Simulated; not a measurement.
Sb (A7 type, space group R-3m)

```yaml
crystal:
  lattice:
    - [2.13432, 1.23225, 3.57233]
    - [-2.13432, 1.23225, 3.57233]
    - [0.00000, -2.46450, 3.57233]
  atoms:
    - { symbol: Sb, position: [0.23892, 0.23892, 0.23892] }
    - { symbol: Sb, position: [0.76108, 0.76108, 0.76108] }
```

In this cell atom 2 (Sb, nearest neighbour Sb at 2.911 Å; its periodic images, 4.3 Å or more away, move with it) is moved by u·(1.000, 0.000, 0.000) + v·(0.000, 0.000, 1.000); the rest is frozen.

All values below come from PBEsol-D3(BJ) (plane waves to 420 eV, PAW, scalar-relativistic). k mesh 11×11×11 (Γ-centred), Fermi-Dirac smearing 0.05 eV. E stands for the smeared free energy. Points where atoms come too close for the PAW data are left out (x in tables, blank in figures). With partly filled bands, energies and forces of such displacements shift with the k mesh and the smearing. Sb was relaxed with its symmetry unable to fall. Spin-orbit coupling is left out, though Sb is heavy. The PAW data are the program's earlier set. ΔE is measured from the undisplaced structure. Axes are in Å.

Question: What ΔE (eV/cell) does the calculation give at all points of the grid u = -0.960, -0.640, -0.320, 0.000, 0.320, 0.640, 0.960 by v = -0.960, -0.640, -0.320, 0.000, 0.320, 0.640, 0.960?

Answer: ΔE (eV/cell), with u across and v down:

| v \ u | -0.960 | -0.640 | -0.320 | 0.000 | 0.320 | 0.640 | 0.960 |
|---|---|---|---|---|---|---|---|
| -0.960 | x | 2.867 | 1.152 | 0.659 | 1.152 | 2.867 | x |
| -0.640 | 3.179 | 1.237 | 0.298 | 0.063 | 0.298 | 1.237 | 3.179 |
| -0.320 | 1.911 | 0.578 | 0.046 | 0.026 | 0.046 | 0.578 | 1.911 |
| 0.000 | 2.311 | 0.784 | 0.113 | 0.000 | 0.113 | 0.784 | 2.311 |
| 0.320 | 4.450 | 1.905 | 0.626 | 0.270 | 0.626 | 1.905 | 4.450 |
| 0.640 | x | 3.962 | 1.779 | 1.153 | 1.779 | 3.962 | x |
| 0.960 | x | x | 3.193 | 2.284 | 3.193 | x | x |

(For displaced atoms, the force is minus the slope of the energy, and its curvature is a force constant, which sets phonon frequencies.)
